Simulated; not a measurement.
TiPbO₃ (cubic perovskite)

```yaml
crystal:
  lattice:
    - [3.96654, 0.00000, 0.00000]
    - [0.00000, 3.96654, 0.00000]
    - [0.00000, 0.00000, 3.96654]
  atoms:
    - { symbol: Pb, position: [0.00000, 0.00000, 0.00000] }
    - { symbol: Ti, position: [0.50000, 0.50000, 0.50000] }
    - { symbol: O, position: [0.00000, 0.50000, 0.50000] }
    - { symbol: O, position: [0.50000, 0.50000, 0.00000] }
    - { symbol: O, position: [0.50000, 0.00000, 0.50000] }
```

In each cell atom 5 (O, nearest neighbour Ti at 1.983 Å; its periodic images, 4.0 Å or more away, move with it) moves by s·(1.000, 0.000, 0.000) (along Cartesian x), the rest being held.

Level of theory: PBE (plane waves to 420 eV, PAW, scalar-relativistic). k mesh 7×7×7 (Γ-centred), Fermi-Dirac smearing 0.05 eV. E stands for the smeared free energy. Spin-orbit coupling is left out, though Pb is heavy. The PAW data are the program's earlier set. This is a high-temperature form of TiPbO3. TiPbO3 is run without spin polarisation. TiPbO3 was relaxed with its symmetry unable to fall. The zero of ΔE is the undisplaced structure.

```csv
s (Å),ΔE (meV/cell)
-0.590,688
-0.472,419
-0.354,225
-0.236,withheld
-0.118,23
0.000,0
0.118,23
0.236,withheld
0.354,225
0.472,419
0.590,688
```

Fit an even polynomial form (powers 2, 4) to the given rows and predict ΔE at s = -0.236.

Least squares on the 9 given rows: ΔE = (1701)·s² + (794.4)·s⁴, in meV/cell with s in Å; root-mean-square residual 0.6 meV/cell. At -0.236 the fit gives 97 meV/cell; the calculation gives 96 meV/cell, so the interpolation is off by 1 (+1.0 %). The quadratic term alone would give 95 meV/cell.

(A displaced cell: forces are minus the slopes of the energy, force constants its curvatures, and phonons follow from these.)
